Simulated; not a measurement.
With plane-wave PAW HSE06, YOF in the trigonal phase (R-3m; Y on 6c, O on 6c, F on 6c) relaxes to a = 3.791 Å, c = 18.932 Å. O has 4 nearest neighbours from 2.26 Å (tetrahedral); F has 4 nearest neighbours from 2.43 Å (tetrahedral).

It is gapped at this level: 6.65 eV (smallest direct gap 6.65 eV).

An equation-of-state fit gives a bulk modulus of 136 GPa. Bader charges are Y +2.32, O -1.46, F -0.86 e.

The first step of the workflow began from a Materials Project structure, measured or hypothetical; the Crystallography Open Database files this formula in space group No. 166, but the cells were not matched. Its standing as an ambient phase is unchecked. The HSE06 relaxation kept the symmetry of its start; its stability against distortions is not shown here. No spin polarisation was allowed. The hybrid was solved on a coarse mesh, the path and, where they were found, the r²SCAN edge points; its band edges are the extreme levels among these. Scalar-relativistic: spin–orbit coupling is off unless named, which matters more the heavier the elements.

Potentials: the later of the program's two PAW sets.
